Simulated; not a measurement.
**Structures of HfSiW: which is lowest?**

Plane-wave DFT with scalar-relativistic PAW potentials, cutoff 420 eV, Γ-centred meshes chosen by cell and gap, Gaussian smearing with energies taken to zero width. Every cell was relaxed (cell and atoms) in a run of its own, within the symmetry of its start. Functional: PBE.

Relaxed structures (starts from databases or built by putting these elements on another compound's sites):
A. P4/nmm, 6 atoms in the computed cell, a = 3.770 Å, c = 7.182 Å; sites (symmetry × multiplicity) Hf 4mm × 2, Si 4mm × 2, W -4m2 × 2; start: built
B. P4/nmm, 6 atoms in the computed cell, a = 3.496 Å, c = 8.642 Å; sites (symmetry × multiplicity) Hf 4mm × 2, Si -4m2 × 2, W 4mm × 2; start: built

Q: Rank them by energy. Could pressure change the order?

A:
| structure | group | E − E(lowest) (meV/atom) | V (Å³/atom) | gap on mesh (eV) |
| --- | --- | --- | --- | --- |
| A | P4/nmm | 0.0 | 17.02 | 0.00 |
| B | P4/nmm | 543 | 17.60 | 0.00 |

A is lowest, 543 meV/atom under B. The lowest is also the densest of these, so pressure wouldn't bring one of the others in at first order. Other structures may lie lower than all of these, and vibrations aren't counted.

Spin-orbit coupling is left out, which matters for the bands of heavy elements.

Run times: of two timed runs behind this (PBE cell relaxation; inputs of 6 atoms), the shorter needed 2 min of wall time and the longer 2.7 min, on one thread of Arm Neoverse V2. Launch command: `dft run input.yaml --threads 1 --pin off --max-ram 2560MiB --backend cpu --events-out ev --progress --plain --runs-dir out`. The hosts were shared with other jobs. The program was a development build.
